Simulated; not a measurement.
CdTe:
```xyz
2
Lattice="0.0000 3.2789 3.2789 3.2789 0.0000 3.2789 3.2789 3.2789 0.0000" Properties=species:S:1:pos:R:3 pbc="T T T"
Te     4.9184     4.9184     4.9184
Cd     0.0000     0.0000     0.0000
```

This is the r²SCAN-relaxed structure.

Q: All from r²SCAN (plane waves, PAW), unless another level is named. Estimate the Bader charges.

A: Te -0.62, Cd +0.62 e.

Space group F-43m (zinc blende). Symmetry was held in the r²SCAN relaxation. Spin–orbit coupling is left out wherever it is not named.

Potentials: the later of the program's two PAW sets.
